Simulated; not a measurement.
Monolayer TiW$_{2}$C$_{2}$O$_{2}$ (ordered double-metal MXene-type, P-3m1 in the vacuum cell, 7 atoms) under equal strain ε along x and y, atoms relaxed, PBE (plane waves, PAW). Strained cells keep size and symmetry, so buckling is not allowed; words on stability below refer to the unstrained layer.

| ε (%) | tension xx (N/m) |
|---|---|
| -4 | ? |
| -2 | -15.19 |
| 0 | 0.00 |
| 2 | 12.78 |
| 4 | 23.44 |

Q: Fit the shown tensions and predict the withheld one.

A: A parabola gives σ = -0.04 + 700.0ε + (-2831)ε² N/m, whose slope estimates C11 + C12. At ε = -0.04 that is -32.57 N/m. The run itself gave -33.10 N/m.

The layer was typed in or built on a layer type; whether it exists free-standing was not checked. Symmetry was held in the PBE relaxation; whether a distortion lowers the energy is not shown. The run is not spin-polarised. No Hubbard U is applied. Without spin polarisation and U, an open-shell compound can come out a false metal. Scalar-relativistic: spin–orbit coupling is off unless named, which matters more the heavier the elements.

Potentials: the later of the program's two PAW sets.
